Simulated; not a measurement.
E(M) for ZrZn (Pm-3m)

```xyz
2
Lattice="3.3360 0.0000 0.0000 0.0000 3.3360 0.0000 0.0000 0.0000 3.3360" Properties=species:S:1:pos:R:3 pbc="T T T"
Zr    1.6680    1.6680    1.6680
Zn    0.0000    0.0000    0.0000
```

The geometry is a structure as deposited in COD, held fixed and not relaxed.

Settings: PBE, 10×10×10 k mesh, Fermi–Dirac smearing of 0.05 eV. PAW means the program on its default frozen-core files; LAPW is all-electron LAPW. Site moments are integrated in spheres about the atoms, whose radii differ between the methods. Start moments of the first PAW run (μB): Zr1 1.

The total moment M of the cell is held by giving each spin its own Fermi level. Half their difference over μB is the field that would hold M, so μB·B = dF/dM. Energies count from each method's free run. The held moment starts spread evenly over Zr1.

Task: Does the cell keep a net moment when the moments are free, and how does its energy change with a held moment?

Result: The free run has no net moment (M = 0.00 μB). 
```csv
M (μB/cell),ΔF PAW (meV/cell),ΔF LAPW (meV/cell),"B, PAW (T)","largest site moment, PAW (μB)","pressure, PAW (GPa)"
0.00,0.0,0.0,–,0.00,0.2
0.05,+2.0,+2.0,+1381,0.03,0.2
0.15,+16.5,+16.5,+3254,0.08,0.3
0.30,+49.7,–,+4294,0.15,0.5
0.50,+104.3,+104.2,+5027,0.26,0.9
0.80,+197.5,+197.4,+5773,0.42,1.5
1.20,+342.3,–,+6693,0.64,2.6
```

Task: Check μB·B = dF/dM between M = 0.30 and 0.50 μB with the PAW numbers.

Result: ΔF/ΔM = +54.5 meV / 0.20 = +272.6 meV per μB, which is +4710 T with μB = 0.05788 meV/T. The mean of the two holding fields is +4660 T. The slope equals the mean of B over the step, so the two agree where B(M) is nearly straight between its ends, and here they lie within a tenth of each other.

Separate runs put a uniform field on the spins (g = 2):

```tsv
field (T)	M PAW (μB/cell)	M LAPW (μB/cell)
300	0.011	0.011
600	0.021	0.021
```

The runs typed with the search for lower states off end where their start leads. The magnetic state is the one that this cell and start allow. It needn't be the compound's measured order, which may need a larger cell or be absent.

Cost: 19 timed runs behind this (inputs of 2 atoms) took 3.8 to 82 s of wall time each (median 11 s), on one thread of Arm Neoverse N1. Launch command: `dft run input.yaml --threads 1 --pin off --max-ram 3072MiB --backend cpu --events-out ev --progress --plain --runs-dir out`. The hosts were shared with other jobs. The program was a development build.
